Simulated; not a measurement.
Clean, relaxed (100) surface of AlRu, space group Pm-3m (No. 221) (top face towards +c; atoms held fixed, by place in the list: 1, 2, 3):

```
CELL_PARAMETERS angstrom
2.97641 0.00000 0.00000
0.00000 2.97641 0.00000
0.00000 0.00000 25.92922
ATOMIC_POSITIONS crystal
Ru 0.50000 0.50000 0.32782
Al 0.00000 0.00000 0.38521
Ru 0.50000 0.50000 0.44261
Al 0.00000 0.00000 0.49910
Ru 0.50000 0.50000 0.55597
Al 0.00000 0.00000 0.61289
Ru 0.50000 0.50000 0.66690
```

Computed with DFT PBEsol, scalar-relativistic, plane waves, PAW. Settings: cutoff 420 eV, Γ-centred mesh 10×10×1 on the computed 7-atom cell, Gaussian smearing of 0.10 eV; no spin polarisation. A dipole correction removes the field between periodic images along c.

E_ads counts from the clean slab and the free adsorbate (spin-polarised where it has unpaired electrons); negative means bound. Heights count from the highest slab atom after relaxation. Δp counts per cell along +c. With the adsorbate the cell is lengthened along c to keep the vacuum.

An adsorbate (one adsorbate per 8.9 Å²) relaxed from the bridge (Ru-Ru) at (0.00, 0.50) site binds with -5.92 eV, its anchoring atom 1.11 Å over the highest slab atom; the slab's dipole changes by -0.087 e·Å and the work function by +1.74 eV.

Question: Which adsorbate is it? It is a single non-metal or semimetal atom.

Answer: O (atom). Other answers can fit too; this one was computed.

Each end is the local minimum or symmetric point that its start leads to.

Spin polarisation was left out, and a magnetic state may lie lower.

Wall time of the runs, where recorded: PBEsol cell relaxation (2 atoms), 27 s on one thread of Intel Xeon at 2.5 GHz (Skylake/Cascade Lake); PBEsol relaxation (4 runs, 7 to 8 atoms), 40 s to 2.1 min each on 2 threads of Intel Xeon Platinum 8375C (Ice Lake); PBEsol single point, 2.3 min on 4 threads (processor not recorded). This isn't a like-for-like benchmark. Some hosts were shared with other jobs. The program was a development build.
